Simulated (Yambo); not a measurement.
PbS (space group R3m, No. 160) under isotropic strain of +1 % on all lattice vectors; a = b = c = 4.2139 Å, α = β = γ = 59.97°. With the G0W0 scissor the direct gap on the mesh is 0.75 eV. Axes are Cartesian, with cell vectors (Å) (2.11, 1.22, 3.44), (-2.11, 1.22, 3.44), (0.00, -2.43, 3.44).

**Question.** Can the lowest exciton of this BSE run be trusted, and with what binding energy? (Yambo, PBE bands; 6×6×6 mesh, 3 valence and 5 conduction bands, static screening with 33 bands and a 4 Ry block, scissor 0.32 eV, Tamm-Dancoff.)

**Answer.** No. The lowest state covers only about 3 of the 216 k points, so the mesh doesn't resolve it: its energy and its distance from the direct gap are mesh artefacts. An extended exciton needs a far denser mesh. The scissor comes from a G0W0 run whose convergence isn't established. Spin-orbit coupling is left out; with 6p states at a band edge it can lower the gap by many tenths of an eV, most of a small gap.

Geometry strained from the cell relaxed with PBEsol, atoms relaxed again.

This is not the ordinary phase of the substance; no match was found in the copy of COD used, and its stability was not checked.

The potentials are those of PseudoDojo's stringent table.
